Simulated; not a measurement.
K$_{2}$PdBr$_{4}$ (space group P4/mmm)

```xyz
7
Lattice="7.4495 0.0000 0.0000 0.0000 7.4495 0.0000 0.0000 0.0000 4.2950" Properties=species:S:1:pos:R:3 pbc="T T T"
K      0.0000     3.7248     2.1475
K      3.7248     0.0000     2.1475
Pd     0.0000     0.0000     0.0000
Br     5.7103     5.7103     0.0000
Br     1.7392     1.7392     0.0000
Br     1.7392     5.7103     0.0000
Br     5.7103     1.7392     0.0000
```

The volume is varied about the relaxed value V₀ at fixed cell shape. The atoms relax within the cell's symmetry.

The numbers are results of r2SCAN (plane waves to 500 eV, PAW, scalar-relativistic), not measurements. k mesh 5×5×8 (Γ-centred), Fermi-Dirac smearing 0.05 eV. Stress and pressure are positive under compression. K2PdBr4 is run without spin polarisation and with no Hubbard U. K2PdBr4 was relaxed with its symmetry unable to fall.

At one point of the scan the stress tensor (GPa) is:

```
  -1.18     0.00     0.00
   0.00    -1.18     0.00
   0.00     0.00    -1.01
```

Question: Which point is it?
A) V/V₀ = 1.064
B) V/V₀ = 1.032
C) V/V₀ = 1.128
D) V/V₀ = 1.096

Answer: C, V/V₀ = 1.128

(Under strain, the slope of the energy per volume gives the stress and its curvature an elastic modulus.)
